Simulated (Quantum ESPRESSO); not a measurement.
```
CELL_PARAMETERS angstrom
      2.63472     1.52116     4.63437
     -2.63472     1.52116     4.63437
      0.00000    -3.04231     4.63437
ATOMIC_POSITIONS crystal
  Li 0.25000 0.25000 0.25000
  Li 0.75000 0.75000 0.75000
  Nb 0.50000 0.50000 0.50000
  Nb 0.00000 0.00000 0.00000
  O  0.12964 0.37036 0.75000
  O  0.87036 0.62963 0.25000
  O  0.75000 0.12963 0.37036
  O  0.25000 0.87037 0.62963
  O  0.37037 0.75000 0.12963
  O  0.62963 0.25000 0.87036
```
Geometry: a computed entry of the Materials Project; it was not checked against measured cells. It is LiNbO3 in R-3c; whether this form has been observed was not checked. Stability against distortions was not tested. Forces on the atoms reach 0.25 eV/Å at this level. The run has no spin polarisation.

A lattice sum over point charges, one formal value an element (Li +1, Nb +5, O -2), with no Sternheimer factor, costs far less than a self-consistent run. Taken along the main axis of each site's self-consistent tensor, it gives:

```tsv
site	V along that axis, point charges (a.u.)
Li (atoms 1, 2)	0.053
Nb (atoms 3, 4)	0.002
O (atoms 5, 6, 7, 8, 9, 10)	0.238
```

### Question
How do the values of a PBE PAW density (pw.x of a modified build of Quantum ESPRESSO, JTH datasets) with the all-electron reconstruction of Petrilli and co-workers compare?

### Answer
```json
[
 {"site": "Li", "Vzz, PAW (a.u.)": "0.029", "PAW over point charges": "0.5"},
 {"site": "Nb", "Vzz, PAW (a.u.)": "-0.068", "PAW over point charges": "–"},
 {"site": "O", "Vzz, PAW (a.u.)": "0.126", "PAW over point charges": "0.5"}
]
```
  Cores are frozen. Against all-electron runs on small test molecules, this scheme's |Vzz| missed by +6 % on Li, −2 to +6 % on O. Nb had no test against all-electron runs.
